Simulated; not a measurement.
Te₂Mo in space group P6_3/mmc (No. 194; Mo on 2c, Te on 4f), DFT-PBE with PAW potentials, all energies at zero smearing, with the estimated change up to a 700 eV cutoff added, with one set of potentials and settings (totals compare only within such a set). Cell of 6 atoms (2 Mo, 4 Te): -37833.490 eV.

| element | reference phase | E (eV/atom) |
|---|---|---|
| Mo | Im-3m, 1 atoms in the cell | -4956.0212 |
| Te | P3_221, 3 atoms in the cell | -6979.9590 |

Formation energy per atom, worked out: (-37833.490 − 2×(-4956.0212) − 4×(-6979.9590))/6 = -0.269 eV/atom (-26 kJ per mol of atoms), at 0 K, without zero-point energy or fitted corrections.

Symmetry was held in the PBE relaxation. No spin polarisation was allowed. A crystal of weakly bound layers computed without a dispersion correction: the cell and the soft elastic constants depend strongly on that. The references are the lowest solids computed at this level, not always the standard phases. Scalar-relativistic: spin–orbit coupling is off unless named, which matters more the heavier the elements.

Potentials: the later of the program's two PAW sets.
